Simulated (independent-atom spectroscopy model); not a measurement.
## Ion backscattering of SnF₄

Material: SnF₄, density 4.971 g/cm³ (from a cell in the Crystallography Open Database). Simulated ion backscattering from a thin film (Rutherford cross sections with L'Ecuyer screening, mean atomic weights, no energy loss or resonances); ideal resolution, and atoms about as light as the ion give no peak.

Conditions: 2 MeV ⁷Li ions, scattering angle 170°.

```csv
energy (keV),assignment,relative intensity,kinematic factor,cross section (b/sr)
429,F,9.9,0.2146,0.179
1581,Sn,100.0,0.7907,7.25
```

**Question.** How do the shares of the listed intensity compare with the atomic fractions?

**Answer.** Sn: 91.0 % of the intensity, 20.0 % of the atoms; F: 9.0 % of the intensity, 80.0 % of the atoms. The Rutherford cross section grows roughly as Z².
